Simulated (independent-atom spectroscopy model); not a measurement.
**X-ray reflectivity of CuO / AlAs / LiNbO₃ / Al₂O₃**

Calculated: specular X-ray reflectivity by Parratt recursion with Névot-Croce roughness and Henke factors; no beam divergence or background; θ is the grazing angle of incidence, not 2θ. Photon energy 17479.3 eV; layers from the top.

```
 layer  density (g/cm³)  thickness (nm)  roughness of its top (nm)
   CuO             5.59            1.67                       0.38
  AlAs             3.74            1.91                       0.11
LiNbO₃             4.41            11.7                       0.64
 Al₂O₃             3.95       substrate                       0.89
```

(θ (°), log₁₀ R): (0.080, -0.02), (0.110, -0.03), (0.140, -0.64), (0.170, -1.34), (0.200, -1.74), (0.230, -1.99), (0.260, -2.18), (0.290, -2.34), (0.320, -2.46), (0.350, -2.56), (0.380, -2.66), (0.410, -2.76), (0.440, -2.86), (0.470, -2.95), (0.500, -3.05), (0.530, -3.15), (0.560, -3.26), (0.590, -3.36), (0.620, -3.47), (0.650, -3.58), (0.680, -3.70), (0.710, -3.82), (0.740, -3.93), (0.770, -4.05), (0.800, -4.18), (0.830, -4.30), (0.860, -4.43), (0.890, -4.56), (0.920, -4.70), (0.950, -4.84), (0.980, -4.99), (1.010, -5.16), (1.040, -5.34), (1.070, -5.54), (1.100, -5.77), (1.130, -6.05), (1.160, -6.40), (1.190, -6.90), (1.220, -7.65), (1.250, -7.50), (1.280, -6.95), (1.310, -6.64), (1.340, -6.44), (1.370, -6.30), (1.400, -6.21), (1.430, -6.14), (1.460, -6.10), (1.490, -6.07), (1.520, -6.05), (1.550, -6.05)

The reflectivity stays below one half from 0.14° on. Away from its ends the grid shows 1 minimum deeper than 0.02 in log₁₀ R, and log₁₀ R is -6.0 at 1.55°.
